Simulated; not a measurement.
AlB$_{2}$:
```
AlB2
1.0
    2.99772     0.00000     0.00000
   -1.49886     2.59610     0.00000
    0.00000     0.00000     3.26342
Al B
1 2
Direct
  0.00000   0.00000   0.00000
  0.66667   0.33333   0.50000
  0.33333   0.66667   0.50000
```

Relaxed with PBEsol. Special points in fractions of this cell's reciprocal vectors: Γ (0.000, 0.000, 0.000); M (0.500, 0.000, 0.000); K (0.333, 0.333, 0.000); A (0.000, 0.000, 0.500); L (0.500, 0.000, 0.500); H (0.333, 0.333, 0.500).

Question: List the band energies nearest the Fermi level at these points for PBEsol (plane waves, PAW).

Answer: In eV from the Fermi level; about four levels below and three above (degenerate sets whole), none deeper than 8.9 eV; … stands for higher levels left out; points with the same levels are listed once.

| k | below | above |
|---|---|---|
| Γ | -5.33 -1.71 -1.71 -0.79 | 3.27 3.27 6.89 |
| M | -4.79 -1.56 | 0.93 1.19 3.21 |
| K | – | 0.15 0.15 4.10 4.10 |
| A | -1.05 -1.05 | 4.38 4.38 6.33 |
| L | -7.07 -5.24 -4.10 | 3.61 4.68 4.70 |
| H | -8.29 -5.37 -5.37 -1.73 | 8.83 … |

Space group P6/mmm. The PBEsol relaxation kept the symmetry of its start.

Potentials: the earlier of the program's two PAW sets. The files were generated under PBE; for other functionals the program regenerates the frozen cores, and for LDA and PBEsol the local potential too.
